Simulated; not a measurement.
**Is this Mg2NiSe3 stable against decomposition?**

Level of theory: DFT PBE, scalar-relativistic, plane waves, PAW. Settings: cutoff 420 eV, Γ-centred meshes spaced at most about 0.3 Å⁻¹, and about 0.25 Å⁻¹ or finer for metals (2π included), Gaussian smearing. Spin is collinear in cells that carry moments; the others ran without spin or lost their moments.

Energies over the elements count from the elements' standard structures at the same level, with no fitted energy shifts.

All energies are static (0 K, no zero-point motion). No Hubbard U is applied to the 3d shell of Ni. The reference form of Se is held partly by dispersion forces, which this level lacks. The magnetic state reached may not be the lowest.

The competitors are the elements and 8 reference phases of this chemical system (from databases or known types, among them MgSe, MgSe2, Ni3Se2, Ni3Se4, NiSe, NiSe2), relaxed at the same level; some compounds that the Crystallography Open Database lists aren't among them, so the margin is a lower bound.

The candidate was reached from: Mg and Ni ordered on rock salt sites.

```
CELL_PARAMETERS angstrom
3.80927 0.00000 0.00000
-1.90463 3.29892 0.00000
0.00000 0.00000 9.26192
ATOMIC_POSITIONS crystal
Mg 0.33333 0.66667 0.67367
Mg 0.66667 0.33333 0.32633
Ni 0.00000 0.00000 0.00000
Se 0.00000 0.00000 0.50000
Se 0.33333 0.66667 0.14727
Se 0.66667 0.33333 0.85273
```

Problem. Is it stable, and against what?

Solution. Not stable. Its formation energy is -0.774 eV/atom. The lowest competing mixture at this composition is this:

```
 phase       space group             source  share of atoms  ΔE_f (eV/atom)
  MgSe  P6_3mc (No. 186)  Materials Project          0.6667          -1.261
Ni3Se2     R32 (No. 155)                COD          0.1389          -0.263
Ni3Se4   Fd-3m (No. 227)  Materials Project          0.1944          -0.307
```

The mixture lies at -0.937 eV/atom, and the candidate lies at least 163 meV/atom above it. The candidate matches no cell in the subsets of the Crystallography Open Database and the Materials Project at hand. Whether it is a true minimum wasn't tested by phonons. It carries parallel moments up to 1.2 μB.
